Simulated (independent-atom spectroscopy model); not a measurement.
X-ray reflectivity of Au / GaAs

Calculated: specular X-ray reflectivity by Parratt recursion with Névot-Croce roughness and Henke factors; no beam divergence or background; θ is the grazing angle of incidence, not 2θ. Photon energy 8047.8 eV; layers from the top.

| layer | density (g/cm³) | thickness (nm) | roughness of its top (nm) |
| --- | --- | --- | --- |
| Au | 17.41 | 4.27 | 0.55 |
| GaAs | 5.32 | substrate | 0.38 |

| θ (°) | log₁₀ R |
| --- | --- |
| 0.1 | -0.02 |
| 0.15 | -0.03 |
| 0.2 | -0.04 |
| 0.25 | -0.06 |
| 0.3 | -0.09 |
| 0.35 | -0.20 |
| 0.4 | -0.29 |
| 0.45 | -0.39 |
| 0.5 | -0.50 |
| 0.55 | -0.61 |
| 0.6 | -0.74 |
| 0.65 | -0.89 |
| 0.7 | -1.04 |
| 0.75 | -1.21 |
| 0.8 | -1.40 |
| 0.85 | -1.61 |
| 0.9 | -1.85 |
| 0.95 | -2.11 |
| 1 | -2.43 |
| 1.05 | -2.81 |
| 1.1 | -3.32 |
| 1.15 | -3.96 |
| 1.2 | -3.93 |
| 1.25 | -3.53 |
| 1.3 | -3.28 |
| 1.35 | -3.15 |
| 1.4 | -3.08 |
| 1.45 | -3.05 |
| 1.5 | -3.06 |
| 1.55 | -3.09 |
| 1.6 | -3.15 |
| 1.65 | -3.23 |
| 1.7 | -3.33 |
| 1.75 | -3.46 |
| 1.8 | -3.60 |
| 1.85 | -3.78 |
| 1.9 | -3.99 |
| 1.95 | -4.24 |
| 2 | -4.56 |
| 2.05 | -4.97 |
| 2.1 | -5.52 |
| 2.15 | -5.77 |
| 2.2 | -5.39 |
| 2.25 | -5.09 |
| 2.3 | -4.90 |
| 2.35 | -4.80 |
| 2.4 | -4.74 |
| 2.45 | -4.71 |
| 2.5 | -4.72 |
| 2.55 | -4.75 |
| 2.6 | -4.80 |
| 2.65 | -4.88 |
| 2.7 | -4.97 |
| 2.75 | -5.08 |
| 2.8 | -5.20 |
| 2.85 | -5.35 |
| 2.9 | -5.51 |
| 2.95 | -5.68 |
| 3 | -5.86 |
| 3.05 | -6.03 |

The reflectivity stays below one half from 0.45° on. Away from its ends the grid shows 2 minima deeper than 0.02 in log₁₀ R, and log₁₀ R is -6.0 at 3.05°.
